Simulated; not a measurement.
A geometry of MgB₂ away from equilibrium: the start of the relaxation of a relaxed MgB2 cell displaced along its unstable phonon at q = (0, 0, ½) of its primitive reciprocal cell (247i cm⁻¹), largest move 0.15 Å. Method: PBE (plane waves to 420 eV, PAW, scalar-relativistic). Γ-centred k-mesh 12×12×2 on the run's cell (coarser than for final values), Fermi–Dirac smearing 0.05 eV.

```xyz
12
Lattice="3.1006 0.0000 0.0000 -1.5503 2.6852 0.0000 0.0000 0.0000 16.1286" Properties=species:S:1:pos:R:3 pbc="T T T"
B      0.0000     1.9402     0.9545
B      0.0000     1.6402     9.0187
B      1.5503     1.0451     0.9545
B      1.5503     0.7451     9.0187
B      1.5503     1.0451     7.1098
B      1.5503     0.7451    15.1741
B      0.0000     1.9402     7.1098
B      0.0000     1.6402    15.1741
Mg     0.0000     0.0518     2.5619
Mg     0.0000    -0.0518    10.6262
Mg     0.0000     0.0518     5.5024
Mg     0.0000    -0.0518    13.5667
```

**Question.** Predict the force on each atom, in eV/Å.

**Answer.** 
```
atom    Fx     Fy     Fz
----  ----  -----  -----
B1    0.00   0.36  -0.42
B2    0.00  -0.04  -0.40
B3    0.00   0.04  -0.40
B4    0.00  -0.36  -0.42
B5    0.00   0.04   0.40
B6    0.00  -0.36   0.42
B7    0.00   0.36   0.42
B8    0.00  -0.04   0.40
Mg9   0.00   0.29  -0.01
Mg10  0.00  -0.29  -0.01
Mg11  0.00   0.29   0.01
Mg12  0.00  -0.29   0.01
```

**Question.** What is the pressure?

**Answer.** -0.5 GPa, compression positive.

**Question.** How far above the relaxed end point is this geometry?

**Answer.** 0.13 eV/atom; the path ends in Cmcm (No. 63).

No spin polarisation in the result.

The run could not lose the symmetry of its start: the end is stationary, and may be a saddle point rather than a minimum.

Of the parent cell (P6/mmm (No. 191)): The first start was generated by placing the elements on the sites of a structure type. A measured structure of MgB2 has the same space group, P6/mmm (No. 191); the sites were not compared with it.

The end of the path is a generated cell of MgB2: the first start was made by placing the elements on the sites of a structure type, and the end was not matched to a known phase here, so it may be hypothetical. Known forms of MgB2 include space group No. 191.
